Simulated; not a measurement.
Values for one crystal, relaxed and computed with plane-wave PAW PBE; other levels are named.

```yaml
volume_per_atom: 8.34 Å³
electronic_character: metallic (no gap)
Pressure derivative B′: 4.5
Density of states at the Fermi level: 0.19 states/eV per atom (mean over ±0.08 eV)
Formation energy from the elements (no fitted shifts): 0.53 eV/atom
Bulk modulus (Birch–Murnaghan fit): 244 GPa
```

Task: Which compound is it?
(A) CdO, rock salt
(B) Si2W, MoSi2 or CaC2 type
(C) Si2Mo, MoSi2 or CaC2 type
(D) SiC, rock salt

Result: D, SiC, rock salt

Space group Fm-3m (rock salt). This is a known high-pressure phase of the composition, computed here at zero pressure and temperature. The PBE relaxation kept the symmetry of its start; its stability against distortions is not shown here. Its formation energy is positive at this level, so the cell may be metastable or incomplete. The references are the lowest solids computed at this level, not always the standard phases.

Potentials: the later of the program's two PAW sets.
